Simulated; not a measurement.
CoPtW (P3m1), relaxed with r²SCAN (plane waves, PAW): a = b = 2.7401 Å, c = 6.5482 Å, α = β = 90.00°, γ = 120.00°.

```
Property                                                                        Value
---------------------------  --------------------------------------------------------
ΔH_f (eV/atom)                                                                   0.14
spin order and moments (μB)  ferromagnetic; net 0.50 per atom; largest site about 1.7
```

The same phase is relaxed and computed with PBE in the same code. What are the cell and these values now?

a = 2.750 Å, b = 2.750 Å, c = 6.553 Å, α = 90.00°, β = 90.00°, γ = 120.00°.

ΔH_f (eV/atom): 0.07
spin order and moments (μB): ferromagnetic; net 0.30 per atom; largest site about 1.0

Spin orders computed, not proven ground states: CoPtW, P3m1 (Co on 1a, Pt on 1b, W on 1c) with r²SCAN ferromagnetic; CoPtW, P3m1 (Co on 1a, Pt on 1b, W on 1c) with PBE ferromagnetic. Typed or built starts, not in the databases checked: CoPtW, P3m1 (Co on 1a, Pt on 1b, W on 1c). All cells were relaxed under the symmetry of their starts (and spin orders); stability against distortions was not tested throughout. Scalar-relativistic: spin–orbit coupling is off unless named, which matters more the heavier the elements.

Potentials: the earlier of the program's two PAW sets.

The program is a plane-wave DFT code.

Formation energies count from the lowest solids of the elements computed at the same level, not from gases.
